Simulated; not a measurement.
# MgV2PbO2F8: field gradients at two levels of theory

Cell: a Materials Project structure (computed, not necessarily an observed phase) whose atoms were relaxed with PBE, the cell held.

Space group P-1 (No. 2); a = 5.4710, b = 6.6370, c = 7.7578 Å, α = 104.89°, β = 95.60°, γ = 113.77°.

```
site  Wyckoff  site symmetry       x       y       z
  Mg       1b             -1  0.0000  0.0000  0.5000
   V       2i              1  0.3883  0.7093  0.2848
  Pb       1a             -1  0.0000  0.0000  0.0000
   O       2i              1  0.2858  0.4361  0.1819
  F7       2i              1  0.2772  0.8337  0.1162
  F9       2i              1  0.7602  0.8943  0.2477
 F11       2i              1  0.6226  0.7941  0.5194
 F13       2i              1  0.1183  0.7448  0.4101
```

One atom of each set is listed.

First run. Computed with an electronic-structure code: DFT, PBE, plane waves and PAW, scalar-relativistic, collinear spin, 420 eV cutoff, Γ-centred 4×4×3 k-points, Fermi–Dirac smearing 0.02 eV. Start moments as typed (μB): 1 on each V, none on the rest.

```csv
site,V_zz (10²¹ V/m²),η,m (μB)
Mg,1.33,0.99,0.00
V,6.28,0.59,0.68
Pb,-15.19,0.37,0.00
O,-1.05,0.88,-0.07
F7,9.94,0.22,0.01
F9,7.40,0.68,0.00
F11,7.63,0.21,0.01
F13,9.77,0.41,0.02
```

Second run. The same atoms and settings, except that the functional is r2SCAN and the cutoff is 500 eV.

(1) Given the first result, estimate the second.

Answers

(1) 

```
site    V_zz     η  change of V_zz  m (μB)
  Mg    1.27  0.98           -0.06    0.00
   V    7.20  0.51           +0.92    0.72
  Pb  -14.38  0.38           +0.81    0.00
   O   -1.22  0.99           -0.17   -0.10
  F7    9.66  0.25           -0.28    0.01
  F9    7.19  0.66           -0.21    0.00
 F11    7.52  0.18           -0.11    0.01
 F13    9.62  0.42           -0.15    0.01
```

The largest change of V_zz is on V, from 6.28 to 7.20. In per cent, |V_zz| changes by -4 on Mg, +15 on V, -5 on Pb, +16 on O, -3 to -1 on F (all sites that start above 0.5). The absolute magnetisation of the cell goes from 2.5 to 2.6 μB.

Spin–orbit coupling is left out, which by the program's warning shifts gradients at and beside heavy atoms such as Pb by some per cent, and by up to a factor of two. All moments are parallel here, as the start or the cell imposes; many such compounds order antiparallel, where fields and spin densities carried over to other atoms largely cancel. The magnetic order is the one that the run reached from its start moments, not necessarily the measured one.
For the second run: The largest force is 0.5 eV/Å, so the atoms aren't at the calculated equilibrium and relaxing them would move these values. The program didn't check the stability of this electronic state in full, so a lower one may lie near.

Of two timed runs behind this (inputs of 14 atoms), the shorter took 4.3 min of wall time and the longer 7.6 min, on one thread of Arm Neoverse V2. Launch command: `dft run input.yaml --threads 1 --pin off --max-ram 3072MiB --backend cpu --events-out ev --progress --plain --runs-dir out`. The hosts were shared with other jobs. The program was a development build.
